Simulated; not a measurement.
SnC:
```cif
data_C2Sn2
_chemical_formula_sum 'Sn2 C2'
_space_group_name_H-M_alt 'P63mc'
_space_group_IT_number 186
_space_group_name_Hall 'P 6c -2c'
_cell_length_a 3.55331
_cell_length_b 3.55331
_cell_length_c 5.81787
_cell_angle_alpha 90.000
_cell_angle_beta 90.000
_cell_angle_gamma 120.000
loop_
_atom_site_label
_atom_site_type_symbol
_atom_site_symmetry_multiplicity
_atom_site_Wyckoff_symbol
_atom_site_fract_x
_atom_site_fract_y
_atom_site_fract_z
_atom_site_occupancy
Sn1 Sn 2 b 0.33333 0.66667 0.00025 1
C1 C 2 b 0.66667 0.33333 0.12475 1
```

Relaxed with PBEsol.

Question: Decompose the optical modes at the zone centre into irreducible representations, and say which are infrared and Raman allowed.

Answer: Point group 6mm: Γ_opt = A1 + 2B1 + E1 + 2E2. Infrared: A1, E1. Raman: A1, E1, E2.

Question: Assign frequencies (DFPT, PBEsol (plane waves, PAW); without the LO–TO term).

Answer: E2 97, B1 242, A1 546, E2 555, E1 563, B1 637 cm⁻¹.

Subscripts of B labels follow the axes of the standard setting.

Space group P6_3mc (wurtzite). The start of the workflow was typed in or built on a structure type; neither database checked (COD, Materials Project) lists it. Its standing as an ambient phase is unchecked. The cell was relaxed with PBEsol under the symmetry of its start; of distortions, only those at the zone centre were tested. Its formation energy is positive at this level, so the cell may be metastable or incomplete. Scalar-relativistic: spin–orbit coupling is off unless named, which matters more the heavier the elements.

Potentials: the earlier of the program's two PAW sets. The files were generated under PBE; for other functionals the program regenerates the frozen cores, and for LDA and PBEsol the local potential too.
